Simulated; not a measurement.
KBr under compression: one row to predict

The cell was reached from a generator's guess, though it ends in a space group that the part of the Crystallography Open Database at hand lists for this formula.

Theory: DFT PBE, scalar-relativistic, plane waves, PAW. Plane waves to 420 eV, a 6×6×6 mesh through Γ for the 2-atom cell and 0.02 eV Gaussian smearing; no spin polarisation.

```cif
data_structure
_symmetry_space_group_name_H-M 'P 1'
_symmetry_Int_Tables_number 1
_cell_length_a 4.7415
_cell_length_b 4.7415
_cell_length_c 4.7415
_cell_angle_alpha 60.000
_cell_angle_beta 60.000
_cell_angle_gamma 60.000
_cell_volume 75.37
loop_
_atom_site_label
_atom_site_type_symbol
_atom_site_fract_x
_atom_site_fract_y
_atom_site_fract_z
_atom_site_occupancy
K1 K 0.00000 0.00000 0.00000 1
Br1 Br 0.50000 0.50000 0.50000 1
```

The cell was set to several volumes, with shape and atoms relaxed at each where symmetry leaves them free. Pressure is positive in compression, and energies count from the lowest row.

```tsv
row	V (Å³/atom)	P (GPa)	ΔE (meV/atom)	gap on mesh (eV)
1	33.165	2.34	29.2	4.66
2	34.295	?	?	?
3	35.426	0.97	6.4	4.47
4	36.557	0.44	1.5	4.39
5	37.687	0.00	0.0	4.31
6	38.818	-0.37	1.3	4.24
7	39.948	-0.68	5.1	4.17
8	41.456	-1.02	13.2	4.08
```

Question: Find B = −V·ΔP/ΔV from rows 4 and 6 and from rows 1 and 3, and from the two its slope B′ and its value B0 at zero pressure.

Answer: Rows 4 and 6 give −(36.557 + 38.818)/2 × (-0.37 − (0.44))/(38.818 − 36.557) = 13.5 GPa at a mean pressure of 0.04 GPa. Rows 1 and 3 give −(33.165 + 35.426)/2 × (0.97 − (2.34))/(35.426 − 33.165) = 20.8 GPa at a mean pressure of 1.65 GPa. So B′ = (20.8 − 13.5)/(1.65 − (0.04)) = 4.53 and B0 = 13.5 − 4.53 × (0.04) = 13.3 GPa. A third-order Birch–Murnaghan fit to all the energies gives B0 = 13.5 GPa and B′ = 4.8.

Question: Estimate the pressure and energy of row 2.

Answer: From row 5, V0 = 37.687 × (1 + (0.00)/13.3) = 37.687 Å³/atom. Murnaghan's form P = (B0/B′)·[(V0/V)^B′ − 1] gives (13.3/4.53) × [(37.687/34.295)^4.53 − 1] = 1.56 GPa; the computed pressure is 1.59 GPa, so the estimate is off by -0.03 GPa. The work of compression from row 3, with the mean of the two pressures, gives ΔE = 6.4 + (1.56 + 0.97)/2 × (35.426 − 34.295)/160.2 × 1000 = 15.3 meV/atom (1 eV/Å³ = 160.2 GPa); the computed value is 15.4 meV/atom.

Question: Fit the gap against pressure through the other rows and estimate it at the computed pressure of row 2.

Answer: Over the 7 rows the mean pressure is 0.2400 GPa and the mean gap is 4.331 eV. The sums of products of deviations are S_xx = 7.847 and S_xy = 1.329, so the slope is 1.329/7.847 = 0.1694 (r = 0.99, rms misfit 0.02 eV). At 1.59 GPa the line gives 4.331 + (0.1694) × (1.59 − 0.2400) = 4.56 eV. The computed value is 4.56 eV, so the line is off by 0.00 eV, no more than the largest miss among the fitted rows (0.04 eV).

Kohn–Sham gaps at this level usually fall short of measured ones. All volumes keep the k mesh of the relaxed cell. A later test with randomly moved atoms came back to the same energy, though modes that don't fit the test's cell weren't probed.

Wall-clock times with 2 atoms in the input, where recorded: PBE single point (7 runs), 0.55 to 0.75 s each; PBE cell relaxation (2 runs), 2.5 to 4.4 s each. They ran on one thread of Intel Xeon 6975P-C (Granite Rapids). Launch command: `dft run input.yaml --threads 1 --pin off --max-ram 2560MiB --backend cpu --events-out ev --progress --plain --runs-dir out`. Each time covers all that its run computed. The hosts were shared, so the times are rough. The program was a development build.
